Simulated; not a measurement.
ScPt3 in space group I4/mmm (No. 139; Pt on 2b, Pt on 4d, Sc on 2a) at seven volumes, the unnamed program at the PBEsol level (PAW), shape and atoms relaxed at each. One row is withheld.

```tsv
V (Å³/atom)	P (GPa)
14.260	25.67
14.730	15.55
15.200	7.08
15.671	0.00
16.141	-5.92
16.611	?
17.081	-14.96
```

Fit the shown pressures and predict the withheld one.

Third-order Birch–Murnaghan: P = (3/2)B₀(x^(7/2) − x^(5/2))[1 + (3/4)(B′ − 4)(x − 1)] with x = (V₀/V)^(2/3). Least squares on the six rows gives V₀ = 15.671 Å³/atom, B₀ = 215.1 GPa, B′ = 4.98. At V = 16.611, x = 0.9619 and P = -10.84 GPa. The run itself gave -10.85 GPa.

A made-up cell: these elements were put on the sites of a structure type; neither database checked (COD, Materials Project) lists it. COD files the formula under space group No. 221. Whether it is the stable phase at ambient conditions was not checked. Symmetry was held in the PBEsol relaxation; its stability against distortions is not shown here. No spin polarisation was allowed. Spin–orbit coupling is left out wherever it is not named.

Potentials: the earlier of the program's two PAW sets. The files were generated under PBE; for other functionals the program regenerates the frozen cores, and for LDA and PBEsol the local potential too.
